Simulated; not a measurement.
Formation energy from PBE minus that from r²SCAN+D4 (eV/atom), each on its own relaxed cell (plane waves, PAW; no spin–orbit coupling, no Hubbard U), by class (classes overlap):

| class | phases | mean | median | mean absolute | 10th percentile | 90th percentile | share above zero (%) |
|---|---|---|---|---|---|---|---|
| halides | 26 | 0.16 | 0.16 | 0.16 | 0.03 | 0.28 | 96 |
| sulfides, selenides and tellurides | 22 | 0.10 | 0.10 | 0.10 | 0.04 | 0.14 | 100 |
| layered and molecular crystals | 49 | 0.14 | 0.13 | 0.14 | 0.04 | 0.28 | 98 |
| crystals with elements from indium on | 37 | 0.13 | 0.11 | 0.13 | 0.04 | 0.24 | 97 |
| all crystals | 58 | 0.15 | 0.13 | 0.15 | 0.04 | 0.30 | 98 |

Some cases that may be named, with their rank among the 58 from the lowest: Te2Mo, P6_3/mmc (Mo on 2c, Te on 4f) 0.04 eV/atom (rank 6); Bi2Se3, R-3m (Bi on 6c, Se on 3a, Se on 6c) 0.05 eV/atom (rank 8); PbS, rock salt 0.13 eV/atom (rank 29); TiTe2, CdI2 type 0.14 eV/atom (rank 31); AlN, rock salt 0.33 eV/atom (rank 54); HfO2, fluorite 0.38 eV/atom (rank 57).

The phases are those computed here (of each formula those with measured values and the lowest at some level), not a balanced benchmark, and neither functional is the truth. Pairs that end in unlike spin orders or unlike minima (c/a over 6 % apart, 30 % for weakly bound crystals), magnets with 4f shells, solids of gases and phases set aside for tests are left out.

3 of the phases carry moments, in the orders computed and without U. 49 are layered or molecular crystals. 21 relaxed far from the usual cell at some level.

Not the usual ambient phase: AlN, rock salt; HfO2, fluorite. Weakly bound layers, chains or molecules computed without a dispersion correction, so cells and soft constants are ill determined: Te2Mo, P6_3/mmc (Mo on 2c, Te on 4f) with PBE; Bi2Se3, R-3m (Bi on 6c, Se on 3a, Se on 6c) with PBE; TiTe2, CdI2 type with PBE. Unstable at this level: HfO2, fluorite with PBE; HfO2, fluorite with r²SCAN+D4. All cells were relaxed under the symmetry of their starts (and spin orders); stability against distortions was not tested throughout. Named crystals with no word on spin ran without spin polarisation. Spin–orbit coupling is left out wherever it is not named.

Potentials: the later of the program's two PAW sets.

The program is a plane-wave DFT code.

Formation energies count from the lowest solids of the elements computed at the same level, not from gases.
